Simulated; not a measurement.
Here is the system:

CaO (rock salt), conventional cell a = b = c = 4.767 Å, α = β = γ = 90.00°. The calculation uses the primitive cell of 2 atoms, to which meshes and values per cell refer.

Equation-of-state scan: isotropic scaling of the cell above, V₀ being its volume. Symmetry pins the atoms to their sites.

These are PBEsol (plane waves to 420 eV, PAW, scalar-relativistic) values and carry that method's errors. k mesh 12×12×12 (Γ-centred), Fermi-Dirac smearing 0.05 eV. The energy includes the smearing's −TS. Stress and pressure are positive under compression. CaO was relaxed with its symmetry unable to fall. The relaxation of CaO began in Cmce and ended in this group. ΔE is measured from the relaxed starting cell.

The scan covers V/V₀ from 0.840 to 1.160 in 13 points.

**Question.** What is ΔE at V/V₀ = 0.840?

**Answer.** 170.9 meV/atom.

**Question.** What is ΔE at V/V₀ = 1.160?

**Answer.** 95.6 meV/atom.

**Question.** What pressure does the cell carry at V/V₀ = 0.840?

**Answer.** 29.5 GPa.

(Under strain, the slope of the energy per volume gives the stress and its curvature an elastic modulus.)
